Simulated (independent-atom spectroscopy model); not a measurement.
# X-ray reflectivity of CoSi₂ / Si

Calculated: specular X-ray reflectivity by Parratt recursion with Névot-Croce roughness and Henke factors; no beam divergence or background; θ is the grazing angle of incidence, not 2θ. Photon energy 8047.8 eV; layers from the top.

```
layer  density (g/cm³)  thickness (nm)  roughness of its top (nm)
CoSi₂             4.76            2.59                       0.86
   Si             2.33       substrate                       0.86
```

(θ (°), log₁₀ R): (0.100, -0.02), (0.150, -0.04), (0.200, -0.08), (0.250, -0.72), (0.300, -1.13), (0.350, -1.40), (0.400, -1.62), (0.450, -1.80), (0.500, -1.97), (0.550, -2.13), (0.600, -2.28), (0.650, -2.43), (0.700, -2.58), (0.750, -2.73), (0.800, -2.88), (0.850, -3.03), (0.900, -3.19), (0.950, -3.35), (1.000, -3.52), (1.050, -3.69), (1.100, -3.86), (1.150, -4.05), (1.200, -4.24), (1.250, -4.44), (1.300, -4.64), (1.350, -4.86), (1.400, -5.09), (1.450, -5.32), (1.500, -5.57), (1.550, -5.82), (1.600, -6.08), (1.650, -6.33), (1.700, -6.56), (1.750, -6.75), (1.800, -6.89), (1.850, -6.99), (1.900, -7.06), (1.950, -7.14), (2.000, -7.21), (2.050, -7.30), (2.100, -7.40), (2.150, -7.51), (2.200, -7.63), (2.250, -7.76), (2.300, -7.90), (2.350, -8.05), (2.400, -8.21), (2.450, -8.38), (2.500, -8.56), (2.550, -8.75)

The reflectivity stays below one half from 0.25° on. Away from its ends the grid shows no minima deeper than 0.02 in log₁₀ R, and log₁₀ R is -8.8 at 2.55°.
